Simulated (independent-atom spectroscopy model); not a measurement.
Model calculation of the refractive index n = 1 − δ + i β from Henke atomic scattering factors, independent atoms; the tables cover 30 eV to 30 keV.

The intended calculation: Sm₇Pd₃, density 7.997 g/cm³, photon energy 9251.7 eV.

Q: This was typed. What does the program do?

```yaml
formula: Sm7Pd3
density: 7.997   # g/cm3
photon_energy: 12   # eV
```

A: It refuses the input: photon energy outside the tables. The typed 12 eV is below 30 eV. The sound input gives δ = 1.575e-05 and β = 2.381e-06.
